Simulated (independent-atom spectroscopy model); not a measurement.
Simulated survey. Each area is atoms × Dirac-Hartree-Slater cross section × dipole angular factor (unpolarised light) × TPP-2M mean free path, with flat transmission and tabulated elemental binding energies, so there are no chemical shifts. The TPP-2M gap parameter is set to 0, which shortens the paths if the solid is an insulator. Listed are full shells bound by more than 14 eV, with kinetic energy above 150 eV and area above 1 % of the strongest (a doublet is listed only if both partners pass the cuts on binding and kinetic energy, and then whole if its stronger partner passes 1 %); Auger lines and the 2s levels of N, O and F are left out, and shallow levels are bands in real solids. Conditions: photon energy 1253.6 eV, 90° between source and analyser; density 6.821 g/cm³.

Question: Every element of the compound shows at least one peak. Which elements are present, and in what ratio?

```tsv
binding energy (eV)	relative intensity
47.2	25.3
72.6	3.2
82.3	11.6
117.8	4.5
638.7	100.0
649.9	50.8
769.1	37.6
```

In this model the signal per atom, relative to the largest, is 1.00 for the peak at 638.7, 0.135 for the peak at 117.8.

Answer: Mn₃Al. Assignments: 47.2 Mn 3p, 72.6 Al 2p, 82.3 Mn 3s, 117.8 Al 2s, 638.7 Mn 2p3/2, 649.9 Mn 2p1/2, 769.1 Mn 2s. Intensity over signal per atom gives Mn 100.0/1.00 ≈ 100, Al 4.5/0.135 ≈ 33, in the ratio 3 : 1.
